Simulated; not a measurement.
A starting guess for TaAg:

```
CELL_PARAMETERS angstrom
      4.62056     0.00000     0.00000
      0.00000     3.05839     0.00000
      0.00000     0.00000     4.71656
ATOMIC_POSITIONS crystal
  Ag 0.25000 0.00000 0.81200
  Ag 0.75000 0.00000 0.18800
  Ta 0.25000 0.50000 0.31300
  Ta 0.75000 0.50000 0.68700
```

Problem. What pressure and largest force component does the unnamed program at the r²SCAN level (PAW) find here?

Solution. 8.9 GPa and 0.71 eV/Å.

Problem. Cell and atoms are relaxed under the start's symmetry. What changes?

Solution. The volume grows by 3.8 % and the energy changes by -156 meV/atom; space group Pmma. Structure at the end of this first relaxation, on a coarse k-mesh:
```
CELL_PARAMETERS angstrom
      4.74470     0.00000     0.00000
      0.00000     2.75520     0.00000
      0.00000     0.00000     5.29293
ATOMIC_POSITIONS crystal
  Ag 0.25000 0.00000 0.85408
  Ag 0.75000 0.00000 0.14592
  Ta 0.25000 0.50000 0.35008
  Ta 0.75000 0.50000 0.64992
```

The start of the workflow was typed in or built on a structure type; neither database checked (COD, Materials Project) lists it. Its standing as an ambient phase is unchecked. The cell was relaxed with r²SCAN under the symmetry of its start; whether a distortion lowers the energy is not shown. The run is not spin-polarised. Its formation energy is positive at this level, so the cell may be metastable or incomplete. Scalar-relativistic: spin–orbit coupling is off unless named, which matters more the heavier the elements.

Potentials: the later of the program's two PAW sets.
